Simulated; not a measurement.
BaN:
```yaml
crystal:
  lattice:
    - [0.00000, 3.02090, 3.02090]
    - [3.02090, 0.00000, 3.02090]
    - [3.02090, 3.02090, 0.00000]
  atoms:
    - { symbol: Ba, position: [0.00000, 0.00000, 0.00000] }
    - { symbol: N, position: [0.75000, 0.75000, 0.75000] }
```

Relaxed with r²SCAN. Special points in fractions of this cell's reciprocal vectors: Γ (0.000, 0.000, 0.000); X (0.500, 0.000, 0.500); U (0.625, 0.250, 0.625); K (0.375, 0.375, 0.750); L (0.500, 0.500, 0.500); W (0.500, 0.250, 0.750).

Q: List the band energies nearest the Fermi level at these points for r²SCAN (plane waves, PAW).

A: In eV from the Fermi level; about four levels below and three above (degenerate sets whole), none deeper than 8.9 eV; points with the same levels are listed once.

```json
[
 {"k": "Γ", "below": "-1.00 -1.00 -1.00", "above": "2.52 6.67 6.67"},
 {"k": "X", "below": "-1.39", "above": "0.36 0.36 3.85"},
 {"k": "U", "below": "-0.94", "above": "0.07 0.17 3.76"},
 {"k": "L", "below": "-0.55 -0.55 -0.12", "above": "4.35 6.33 6.38 6.38"},
 {"k": "W", "below": "-0.52 -0.43", "above": "0.28 3.89 4.69"}
]
```

Space group F-43m (zinc blende). The start of the workflow was typed in or built on a structure type; neither database checked (COD, Materials Project) lists it. Whether it is the stable phase at ambient conditions was not checked. The r²SCAN relaxation kept the symmetry of its start; its stability against distortions is not shown here. Its formation energy is positive at this level, so the cell may be metastable or incomplete. With an odd number of electrons in the cell and no spin polarisation, the count alone makes it a metal. Spin–orbit coupling is left out wherever it is not named.

Potentials: the earlier of the program's two PAW sets. The files were generated under PBE; for other functionals the program regenerates the frozen cores, and for LDA and PBEsol the local potential too.
